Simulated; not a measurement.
# Convex hull of Ga–P–N

All numbers below come from an electronic-structure code, DFT PBE, scalar-relativistic, plane waves, PAW. Settings: cutoff 420 eV, Γ-centred meshes spaced at most about 0.3 Å⁻¹, and about 0.25 Å⁻¹ or finer for metals (2π included), Gaussian smearing. No spin polarisation.

The zero of energy is the elements' standard structures at the same level (N₂ as a molecule); no fitted shifts are applied. The references include black phosphorus.

Temperature and zero-point effects are left out. No dispersion correction is applied, so the spacing and binding between layers, chains or molecules are poorly described (Ga3N P6/mmm, P3N P31m, P3N2 P-62m, PN Imm2, Ga2N3 P-3m1 and others). Kohn–Sham gaps at this level usually fall short of measured ones. In Ga3P2 P-3m1, Ga2P3 R-3m, GaP4 Cmmm, P5N2 P2/m, Ga2N C222 and others an odd number of electrons in the primitive cell allows no gap without spin; a larger cell or a magnetic state could open one. A magnetic state wasn't ruled out in cells without spin, among them Ga3N4 P-43m, Ga2N3 P-3m1, P2N3 P-3m1, PN2 P4_2/mnm. The reference form of P is held partly by dispersion forces, which this level lacks.

Database cells and invented structures were relaxed alike (other known phases may be missing); the table has the lowest at each composition. The lowest database cells of Ga (-0.001) and P (-0.001) lie slightly below the reference, and the hull starts from those values.

| phase | lowest structure | reached from | V (Å³/atom) | ΔE_f (eV/atom) | above hull (eV/atom) | gap on mesh (eV) |
| --- | --- | --- | --- | --- | --- | --- |
| Ga3P | R-3m (No. 166) | anti-GeP3 type (R-3m) | 18.3 | 0.089 | 0.306 | 0.00 |
| Ga2P | P4/nmm (No. 129) | a relaxed cell, shaken at random and relaxed again | 18.5 | -0.068 | 0.221 | 0.00 |
| Ga3P2 | P-3m1 (No. 164) | anti-A-type sesquioxide type (P-3m1) | 19.9 | -0.019 | 0.327 | 0.00 |
| GaP | F-43m (No. 216) | a Materials Project cell | 20.9 | -0.432 | 0.000 | 1.58 |
| Ga2P3 | R-3m (No. 166) | tetradymite type (R-3m) | 17.4 | -0.017 | 0.329 | 0.00 |
| GaP2 | Pnnm (No. 58) | random cell | 18.4 | -0.041 | 0.247 | 0.00 |
| GaP3 | R-3c (No. 167) | AlF3 type (R-3c) | 19.5 | 0.197 | 0.413 | 0.00 |
| GaP4 | Cmmm (No. 65) | random cell | 17.7 | 0.200 | 0.373 | 0.00 |
| Ga4N | P4/mmm (No. 123) | ordered vacancies on the anion sites of antifluorite | 16.9 | 0.452 | 0.630 | 0.00 |
| Ga3N | P6/mmm (No. 191) | Li3N type (P6/mmm) | 19.9 | 0.645 | 0.867 | 0.00 |
| P3N | P31m (No. 157) | random cell with space group P3 | 38.7 | 0.452 | 0.556 | 3.31 |
| P5N2 | P2/m (No. 10) | 5-, 6-connected net, elements by coordination | 14.2 | 0.310 | 0.428 | 0.00 |
| Ga2N | C222 (No. 21) | 4-connected net, two elements spread over the vertices, changed on relaxing | 14.0 | 0.035 | 0.330 | 0.00 |
| P2N | Fmmm (No. 69) | 4-, 6-connected net, elements by coordination | 11.7 | 0.776 | 0.913 | 0.00 |
| P5N3 | Im-3m (No. 229) | Fe5Co3 type (Im-3m) | 10.8 | 1.648 | 1.803 | 0.00 |
| Ga3N2 | R-3m (No. 166) | anti-tetradymite type (R-3m) | 11.6 | 0.099 | 0.454 | 0.00 |
| P3N2 | P-62m (No. 189) | random cell with space group P3 | 11.9 | 0.378 | 0.543 | 0.00 |
| GaN | P6_3mc (No. 186) | a cell as deposited in COD | 11.8 | -0.443 | 0.000 | 1.71 |
| PN | Imm2 (No. 44) | 3-, 4-connected net, elements by coordination | 18.7 | -0.009 | 0.197 | 1.48 |
| Ga3N4 | P-43m (No. 215) | Sn3As4 type (P-43m) | 13.6 | 0.517 | 0.897 | 0.00 |
| Ga2N3 | P-3m1 (No. 164) | Ga3Ni2 type (P-3m1) | 10.8 | 0.954 | 1.308 | 0.00 |
| P2N3 | P-3m1 (No. 164) | A-type sesquioxide type (P-3m1) | 10.6 | 0.351 | 0.599 | 0.00 |
| P3N5 | C2/c (No. 15) | a cell as deposited in COD | 12.6 | -0.258 | 0.000 | 3.56 |
| PN2 | P4_2/mnm (No. 136) | marcasite type (Pnnm), changed on relaxing | 7.9 | 0.379 | 0.608 | 0.00 |
| Ga2PN | I-42d (No. 122) | a cell proposed by chemical analogy | 15.8 | -0.300 | 0.137 | 1.13 |

On the hull of the phases computed: GaP, GaN, P3N5. The deepest is GaN at -0.443 eV/atom.

Ga2PN in this cell would release 137 meV/atom by parting into 50.0 % GaN + 50.0 % GaP (shares of atoms). PN in this cell would release 197 meV/atom by parting into 20.0 % P + 80.0 % P3N5 (shares of atoms). Ga2P in this cell would release 221 meV/atom by parting into 33.3 % Ga + 66.7 % GaP (shares of atoms). Some candidate types were left out of the draw beforehand, so a known form may be missing.
